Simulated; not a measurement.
A run. Input:

Input:
```yaml
crystal:
  lattice:
    - [2.9490702153, 0.0, 0.0]
    - [0.0, 2.9490702153, 0.0]
    - [0.0, 0.0, 2.9490702153]
  atoms:
    - { symbol: Al, position: [0.0, 0.0, 0.0] }
    - { symbol: Rh, position: [0.5, 0.5, 0.5] }
kpoints:
  mp_grid: { grid: [14, 14, 14] }
basis: { xc_grid: 2 }
hamiltonian:
  xc: lda
  pseudopotentials: { paw: { folder: ./paw }, kind: paw }
scf:
  occupations: { method: gaussian, width: 0.1 }
relax:
  f_tol: 0.002
  max_steps: 60
  cell: { stress_tol: 0.015 }
output: { eigenvalues: true }
```

Output (shortened):

```
Pseudopotential: Al, paw, valence charge 3
Pseudopotential: Rh, paw, valence charge 17
Functional definition: SPW92
Crystal: 2 atoms, lattice volume = 25.648 Å³
Basis set: ecut = 420 eV, 485 PW (Γ), exchange–correlation on 40×40×40 points (8 copies of the dense FFT grid, shifted against one another)
Bands: 14, of which v1, the nominal top of the filled ones, is band 10 counted from 1 (9 counted from 0)
Symmetry: 48 space group operations
Space group: Pm-3m (ITA 221), of the structure as read, at distance tolerance 2.9e-5 Å
k-points: 120 of 2744
SCF iter   1: F=—  HF=-6794.761682 eV  |F-HF|=—  |Δ(HF+E_count)|=         —  Δρ=1.22e-1  dr2=4.15e0  ethr=3.10e-3  ⟨swp⟩=4.1  Hψ=8100  notcnv=0
preconditioner: auto → none
SCF iter   2: F=—  HF=-6794.100783 eV  |F-HF|=—  |Δ(HF+E_count)|=   6.61e-1  Δρ=6.72e-2  dr2=1.36e0  ethr=3.10e-3  ⟨swp⟩=2.9  Hψ=3746  notcnv=0  defer=5
SCF iter   3: F=—  HF=-6793.796540 eV  |F-HF|=—  |Δ(HF+E_count)|=   3.04e-1  Δρ=6.00e-3  dr2=1.09e-2  ethr=3.10e-3  ⟨swp⟩=2.0  Hψ=2723  notcnv=0  defer=5
SCF iter   4: F=—  HF=-6793.794426 eV  |F-HF|=—  |Δ(HF+E_count)|=   2.11e-3  Δρ=6.95e-4  dr2=5.80e-5  ethr=5.45e-5  ⟨swp⟩=1.0  Hψ=2637  notcnv=0  defer=5
SCF iter   5: F=—  HF=-6793.794419 eV  |F-HF|=—  |Δ(HF+E_count)|=   7.83e-6  Δρ=4.44e-5  dr2=2.25e-7  ethr=2.90e-7  ⟨swp⟩=2.3  Hψ=2250  notcnv=0  defer=5
SCF iter   6: F=-6793.794419 eV  HF=-6793.794419 eV  |F-HF|=2.08e-9  |Δ(HF+E_count)|=   2.37e-8  Δρ=4.12e-6  dr2=2.25e-9  ethr=5.00e-10  ⟨swp⟩=5.3  Hψ=7410  notcnv=0
SCF 1 converged in 6 iterations: F = -6793.794419 eV  dr2 = 2.25e-9
relax step   1: F+E_penalty+E_count = -6793.79441864 eV  Δ(F+E_penalty+E_count) = +0.000e0 eV  max|allowed force component| = 0.0 eV/Å  Δτ_max = 0.0000 Å  P = -0.168 GPa  Ω = 25.648 Å³  (6 SCF iters, dr2 threshold 1.00e-7 eV, accepted)
Crystal: 2 atoms, lattice volume = 25.627 Å³
iter 1 solved again at ethr=2.22e-8 eV; its pass at ethr=3.10e-3 eV (dr2=4.45e-6 eV) is discarded
SCF iter   1: F=—  HF=-6793.794437 eV  |F-HF|=—  |Δ(HF+E_count)|=         —  Δρ=1.20e-4  dr2=4.83e-6  ethr=2.22e-8  ⟨swp⟩=1.3  Hψ=8930  notcnv=0
preconditioner: auto → none
SCF iter   2: F=—  HF=-6793.794436 eV  |F-HF|=—  |Δ(HF+E_count)|=   1.03e-6  Δρ=3.89e-5  dr2=3.85e-7  ethr=2.22e-8  ⟨swp⟩=2.0  Hψ=2168  notcnv=0
iter 3 did not close the SCF: its close was put off for the readings that it lacked (scf_convergence_deferred on its scf_iter line)
SCF iter   3: F=-6793.794436 eV  HF=-6793.794436 eV  |F-HF|=1.42e-8  |Δ(HF+E_count)|=   1.18e-7  Δρ=7.72e-6  dr2=1.66e-8  ethr=1.93e-9  ⟨swp⟩=1.6  Hψ=1985  notcnv=0
iter 4 did not close the SCF: its close was put off for the readings that it lacked (scf_convergence_deferred on its scf_iter line)
SCF iter   4: F=-6793.794436 eV  HF=-6793.794436 eV  |F-HF|=1.64e-11  |Δ(HF+E_count)|=   4.02e-9  Δρ=9.86e-7  dr2=6.58e-11  ethr=8.32e-11  ⟨swp⟩=2.3  Hψ=2258  notcnv=0
iter 5 did not close the SCF: its close was put off for the readings that it lacked (scf_convergence_deferred on its scf_iter line)
SCF iter   5: F=-6793.794436 eV  HF=-6793.794436 eV  |F-HF|=1.82e-12  |Δ(HF+E_count)|=  3.64e-11  Δρ=7.74e-8  dr2=1.12e-12  ethr=1.00e-12  ⟨swp⟩=1.3  Hψ=1756  notcnv=0
SCF iter   6: F=-6793.794436 eV  HF=-6793.794436 eV  |F-HF|=0.00e0  |Δ(HF+E_count)|=  1.82e-12  Δρ=6.92e-9  dr2=7.40e-15  ethr=1.00e-12  ⟨swp⟩=1.0  Hψ=3840  notcnv=0
SCF 2 converged in 6 iterations: F = -6793.794436 eV  dr2 = 7.40e-15
relax step   2: F+E_penalty+E_count = -6793.79443630 eV  Δ(F+E_penalty+E_count) = -1.766e-5 eV  max|allowed force component| = 0.0 eV/Å  Δτ_max = 0.0000 Å  P = +0.018 GPa  Ω = 25.627 Å³  energy of the carried Pulay correction = +7.750e-6 eV  (6 SCF iters, dr2 …
Crystal: 2 atoms, lattice volume = 25.629 Å³
iter 1 solved again at ethr=2.11e-10 eV; its pass at ethr=3.10e-3 eV (dr2=4.22e-8 eV) is discarded
SCF iter   1: F=—  HF=-6793.794436 eV  |F-HF|=—  |Δ(HF+E_count)|=         —  Δρ=1.18e-5  dr2=4.60e-8  ethr=2.11e-10  ⟨swp⟩=1.5  Hψ=9102  notcnv=0
preconditioner: auto → none
SCF iter   2: F=—  HF=-6793.794436 eV  |F-HF|=—  |Δ(HF+E_count)|=   9.85e-9  Δρ=3.90e-6  dr2=3.84e-9  ethr=2.11e-10  ⟨swp⟩=2.0  Hψ=2167  notcnv=0
iter 3 did not close the SCF: its close was put off for the readings that it lacked (scf_convergence_deferred on its scf_iter line)
SCF iter   3: F=-6793.794436 eV  HF=-6793.794436 eV  |F-HF|=1.39e-10  |Δ(HF+E_count)|=   1.19e-9  Δρ=7.44e-7  dr2=1.60e-10  ethr=1.92e-11  ⟨swp⟩=1.7  Hψ=2002  notcnv=0
iter 4 did not close the SCF: its close was put off for the readings that it lacked (scf_convergence_deferred on its scf_iter line)
SCF iter   4: F=-6793.794436 eV  HF=-6793.794436 eV  |F-HF|=3.64e-12  |Δ(HF+E_count)|=  3.64e-11  Δρ=9.83e-8  dr2=6.40e-13  ethr=1.00e-12  ⟨swp⟩=2.2  Hψ=2172  notcnv=0
iter 5 did not close the SCF: its close was put off for the readings that it lacked (scf_convergence_deferred on its scf_iter line)
SCF iter   5: F=-6793.794436 eV  HF=-6793.794436 eV  |F-HF|=1.82e-12  |Δ(HF+E_count)|=  1.82e-12  Δρ=7.63e-9  dr2=9.30e-15  ethr=1.00e-12  ⟨swp⟩=1.0  Hψ=1680  notcnv=0
iter 6 did not close the SCF: its close was put off for the readings that it lacked (scf_convergence_deferred on its scf_iter line)
SCF iter   6: F=-6793.794436 eV  HF=-6793.794436 eV  |F-HF|=0.00e0  |Δ(HF+E_count)|=    0.00e0  Δρ=4.41e-10  dr2=2.38e-17  ethr=1.00e-12  ⟨swp⟩=1.0  Hψ=1680  notcnv=0
SCF iter   7: F=-6793.794436 eV  HF=-6793.794436 eV  |F-HF|=3.64e-12  |Δ(HF+E_count)|=  1.82e-12  Δρ=1.65e-10  dr2=5.52e-18  ethr=1.00e-12  ⟨swp⟩=1.0  Hψ=3840  notcnv=0
SCF 3 converged in 7 iterations: F = -6793.794436 eV  dr2 = 5.52e-18
relax step   3: F+E_penalty+E_count = -6793.79443565 eV  Δ(F+E_penalty+E_count) = +6.466e-7 eV  max|allowed force component| = 0.0 eV/Å  Δτ_max = 0.0000 Å  P =  0.000 GPa  Ω = 25.629 Å³  energy of the carried Pulay correction = +6.982e-6 eV  (7 SCF iters, dr2 …
Crystal: 2 atoms, lattice volume = 25.629 Å³
iter 1 solved again at ethr=2.47e-8 eV; its pass at ethr=3.10e-3 eV (dr2=4.95e-6 eV) is discarded
SCF iter   1: F=—  HF=-6793.794436 eV  |F-HF|=—  |Δ(HF+E_count)|=         —  Δρ=6.76e-7  dr2=1.63e-11  ethr=2.47e-8  ⟨swp⟩=3.0  Hψ=12875  notcnv=0
preconditioner: auto → none
SCF iter   2: F=—  HF=-6793.794432 eV  |F-HF|=—  |Δ(HF+E_count)|=   3.67e-6  Δρ=3.36e-7  dr2=3.50e-12  ethr=1.00e-12  ⟨swp⟩=2.2  Hψ=2934  notcnv=0
iter 3 did not close the SCF: its close was put off for the readings that it lacked (scf_convergence_deferred on its scf_iter line)
SCF iter   3: F=-6793.794432 eV  HF=-6793.794432 eV  |F-HF|=9.09e-13  |Δ(HF+E_count)|=  2.73e-12  Δρ=1.39e-7  dr2=5.07e-13  ethr=1.00e-12  ⟨swp⟩=1.0  Hψ=1680  notcnv=0
iter 4 did not close the SCF: its close was put off for the readings that it lacked (scf_convergence_deferred on its scf_iter line)
SCF iter   4: F=-6793.794432 eV  HF=-6793.794432 eV  |F-HF|=1.82e-12  |Δ(HF+E_count)|=  9.09e-13  Δρ=3.38e-9  dr2=2.44e-15  ethr=1.00e-12  ⟨swp⟩=1.0  Hψ=1680  notcnv=0
iter 5 did not close the SCF: its close was put off for the readings that it lacked (scf_convergence_deferred on its scf_iter line)
SCF iter   5: F=-6793.794432 eV  HF=-6793.794432 eV  |F-HF|=1.82e-12  |Δ(HF+E_count)|=  2.73e-12  Δρ=1.47e-9  dr2=7.89e-16  ethr=1.00e-12  ⟨swp⟩=1.0  Hψ=1680  notcnv=0
iter 6 did not close the SCF: its close was put off for the readings that it lacked (scf_convergence_deferred on its scf_iter line)
SCF iter   6: F=-6793.794432 eV  HF=-6793.794432 eV  |F-HF|=9.09e-13  |Δ(HF+E_count)|=  9.09e-13  Δρ=4.24e-10  dr2=7.46e-17  ethr=1.00e-12  ⟨swp⟩=1.0  Hψ=1680  notcnv=0
SCF iter   7: F=-6793.794432 eV  HF=-6793.794432 eV  |F-HF|=1.82e-12  |Δ(HF+E_count)|=    0.00e0  Δρ=1.34e-10  dr2=7.80e-18  ethr=1.00e-12  ⟨swp⟩=1.0  Hψ=3843  notcnv=0
SCF 4 converged in 7 iterations: F = -6793.794432 eV  dr2 = 7.80e-18
relax step   4: F+E_penalty+E_count = -6793.79443221 eV  Δ(F+E_penalty+E_count) = +3.445e-6 eV  max|allowed force component| = 0.0 eV/Å  Δτ_max = 0.0000 Å  P =  0.000 GPa  Ω = 25.629 Å³  stress off target by 2.74e-4 GPa  SCF on the basis re-selected at this …
basis re-selected at this cell: Δ(F+E_penalty+E_count) = +3.445e-6 eV, ΔP =  0.000 GPa vs the last step
the relaxation is at rest under the 48 symmetry operations that the run kept from its start: a minimum is not shown …
SCF converged after 7 iterations
Stability not checked: this state was not tested for a lower state beside it, because too few of the mixer's solves of this state at the end of the SCF gave a …
Free energy (F): -6793.794432 eV
Harris-Foulkes:  -6793.794432 eV  (|F-HF|=1.82e-12)
Internal energy: -6793.793196 eV  (E = F + TS)
E sigma→0 (E₀):  -6793.793814 eV
Entropy (-TS):   -0.001236 eV (-0.618 meV/atom)
Fermi energy:    17.465824 eV
--- Per-component energies (eV) ---
  E_band       = -139.512769
  E_kinetic    = 567.417284
  E_local      = -2051.648012  (includes V_loc(G=0)·N_el)
  E_nonlocal   = 315.387966
  E_hartree    = 806.465937
  E_xc         = -241.110006
  E_vxc        = -286.307126  (∫ρ·V_xc dr)
  E_paw        = -3926.494081  (= ΣΔE_a)
  E_vpaw       = -297.294815  (= ΣTr[D̂ρ^β])
  E_aug_tail   = 0.000060  (compensation charges beyond the density's cutoff)
  E_ewald      = -2264.490544
  E_core_change = 0.678198  (= ΣΔE_core)
  E_smearing   = -0.001236  (= −TS)
  E_closure    =  0.000000  (closes the sum)
  Σ components = -6793.794432   (vs F -6793.794432, Δ=0.00e0)
  [band-id]    e_kinetic+e_local+e_nonlocal+2·e_hartree+e_vxc+e_vpaw+e_augmentation_tail = -139.512769   (vs E_band -139.512769, Δ=1.40e-7)
--- Forces (eV/Å), atoms counted from 1 ---
  atom   1  Al     0.00000000     0.00000000     0.00000000
  atom   2  Rh     0.00000000     0.00000000     0.00000000
  max |Σ_I F_I| component: 0.0 eV/Å
--- Stress (GPa, compression-positive) ---
       -0.000274       0.000000       0.000000
        0.000000      -0.000274       0.000000
        0.000000       0.000000      -0.000274
  P = ⅓ Tr σ = -0.0003 GPa (-0.003 kbar)
--- Band table (eV; the first three rows and the last of 120) ---
  k-point 0: bands = ["-61.3297", "-29.2520", "-29.2520", "-29.2520", "6.3892", "12.2461", "12.2461", "15.6824", "15.6824", "15.6824", "22.5443", "22.5443", "22.5443", "27.1600"]
  k-point 1: bands = ["-61.3291", "-29.2604", "-29.2514", "-29.2514", "6.4883", "12.2778", "12.2835", "15.5797", "15.5797", "15.6932", "21.9898", "22.7256", "22.7256", "26.9790"]
  k-point 2: bands = ["-61.3274", "-29.2839", "-29.2494", "-29.2494", "6.7811", "12.3683", "12.3721", "15.3121", "15.3121", "15.7235", "20.8305", "23.2287", "23.2287", "26.4951"]
  k-point 119: bands = ["-61.2943", "-29.3825", "-29.3825", "-29.3825", "11.3451", "11.3451", "11.3451", "16.9743", "16.9743", "19.2729", "20.2895", "20.2895", "20.2895", "24.4091"]
--- Relaxed structure (3 steps of the walk, 3 accepted, 1 SCFs on fresh bases) ---
  F+E_penalty+E_count = -6793.79443221 eV   max|allowed force component| = 0.0 eV/Å   (the final SCF, on the basis selected at the relaxed cell)
  cell:  # Å, volume = 25.6290 Å³
    - [2.9483377138629128, 0.0, 0.0]
    - [0.0, 2.9483377138629128, 0.0]
    - [0.0, 0.0, 2.9483377138629128]
  atoms:
    - { symbol: Al, position: [4.021529366771898e-87, 0.0, 0.0] }
    - { symbol: Rh, position: [0.5, 0.5, 0.5] }
```

Cost: around 12 core-seconds (rough) on shared cores.

The workflow started from a Materials Project entry (that database holds measured and hypothetical structures alike); the Crystallography Open Database copy checked does not list it. Its standing as an ambient phase is unchecked. The cell was relaxed with LDA under the symmetry of its start; its stability against distortions is not shown here. No spin polarisation was allowed. Scalar-relativistic: spin–orbit coupling is off unless named, which matters more the heavier the elements.

Potentials: the earlier of the program's two PAW sets. The files were generated under PBE; for other functionals the program regenerates the frozen cores, and for LDA and PBEsol the local potential too.

The program is a plane-wave DFT code.
